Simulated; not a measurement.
The relaxed structure here is a generated cell of WSe2: the first start was made by placing the elements on the sites of a structure type, and the end was not matched to a known phase here, so it may be hypothetical. Known forms of WSe2 include space group No. 194.

A relaxed structure of WSe₂. Computed with PBE (plane waves to 420 eV, PAW, scalar-relativistic).

```
CELL_PARAMETERS angstrom
      0.00000     3.13283     3.13283
      3.13283     0.00000     3.13283
      3.13283     3.13283     0.00000
ATOMIC_POSITIONS crystal
  W  0.00000 0.00000 0.00000
  Se 0.25000 0.25000 0.25000
  Se 0.75000 0.75000 0.75000
```

Q: Find the space group and the Wyckoff positions (tolerance 0.01 Å).

A: Space group Fm-3m (No. 225); a = 6.266 Å, b = 6.266 Å, c = 6.266 Å, α = 90.00°, β = 90.00°, γ = 90.00°

| atom | site | symmetry | x | y | z |
|---|---|---|---|---|---|
| W | 4a | m-3m | 0.0000 | 0.0000 | 0.0000 |
| Se | 8c | -43m | 0.2500 | 0.2500 | 0.2500 |

This is the AFLOW prototype AB2_cF12_225_a_c (C1, as in CaF2).

Q: Give the shortest distances between elements (the closest pairs, up to four, under 3.6 Å).

A: Se–W 2.71 Å; Se–Se 3.13 Å.

```yaml
volume_per_atom: 20.50 Å³
band_gap: zero (metallic)
Density of states at the Fermi level: about 0.48 states/eV/atom (0.05 eV Fermi–Dirac broadening, 13×13×13 k-mesh)
magnetic_moment: net 0.61 μB/atom, ferromagnetic
```

Spin state reached: ferromagnetic (net 0.61 μB/atom); other spin orders were not run from this start.

The run could not lose the symmetry of its start; a randomly shaken copy of 6 atoms returns to this structure.

All atoms sit on sites fixed by symmetry, so only the cell could relax.
